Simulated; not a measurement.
Relaxation of CaMg3

Level of theory: DFT r2SCAN, scalar-relativistic, plane waves, PAW. (500 eV cutoff, 10×10×10 k-mesh, Gaussian smearing of 0.10 eV, no spin polarisation)

What was changed in CaPb3: Pb → Mg on all its sites, cell and atoms relaxed.

Command:

```bash
dft run input.yaml --threads 1 --pin off --max-ram 2560MiB --backend cpu --events-out ev --progress --plain --runs-dir out
```

Input:

```yaml
crystal:
  lattice:
    - [4.8312260904, 0.0, 0.0]
    - [0.0, 4.8312260904, 0.0]
    - [0.0, 0.0, 4.8312260904]
  atoms:
    - { symbol: Ca, position: [0.0, 0.0, 0.0] }
    - { symbol: Mg, position: [0.0, 0.5, 0.5] }
    - { symbol: Mg, position: [0.5, 0.0, 0.5] }
    - { symbol: Mg, position: [0.5, 0.5, 0.0] }
basis:
  ecutwfc: 500
kpoints:
  mp_grid: { grid: [10, 10, 10] }
hamiltonian:
  xc: r2scan
scf:
  occupations: { method: gaussian, width: 0.1 }
output:
  forces: true
  stress: true
  eigenvalues: true
relax:
  adjacent_minimum: "off"
  f_tol: 0.01
  max_steps: 60
  cell: { stress_tol: 0.1 }
```

F is the free energy. Steps run on the plane waves of an earlier cell, but the last one, and at times one on the way, on a freshly chosen basis, so a repeated geometry can differ a little in energy.

Steps:

```tsv
step	F − F(1) (eV)	largest force component (eV/Å)	V (Å³/atom)	P (GPa)
1	0.0000	0.000	28.191	-1.19
2	-0.0171	0.000	27.325	-0.32
3	-0.0184	0.000	27.023	0.02
4	-0.0177	0.000	27.023	0.02
```

Relaxed structure:

```cif
data_structure
_symmetry_space_group_name_H-M 'P 1'
_symmetry_Int_Tables_number 1
_cell_length_a 4.7636
_cell_length_b 4.7636
_cell_length_c 4.7636
_cell_angle_alpha 90.000
_cell_angle_beta 90.000
_cell_angle_gamma 90.000
_cell_volume 108.09
loop_
_atom_site_label
_atom_site_type_symbol
_atom_site_fract_x
_atom_site_fract_y
_atom_site_fract_z
_atom_site_occupancy
Ca1 Ca 0.00000 0.00000 0.00000 1
Mg1 Mg 0.00000 0.50000 0.50000 1
Mg2 Mg 0.50000 0.00000 0.50000 1
Mg3 Mg 0.50000 0.50000 0.00000 1
```

It takes space group Pm-3m (No. 221, cubic). The conventional cell has a = 4.764 Å, b = 4.764 Å, c = 4.764 Å, α = 90.00°, β = 90.00°, γ = 90.00°. Ca (site symmetry m-3m) is surrounded by 12 Mg at 3.37 Å. Mg (site symmetry 4/mmm) is surrounded by 4 Ca at 3.37 Å and 8 Mg at 3.37 Å.

The run converged. Time: 22 s on 1 thread of AMD EPYC 9R45 96-Core Processor (Zen 5), on a shared host, peak memory 0.71 GiB.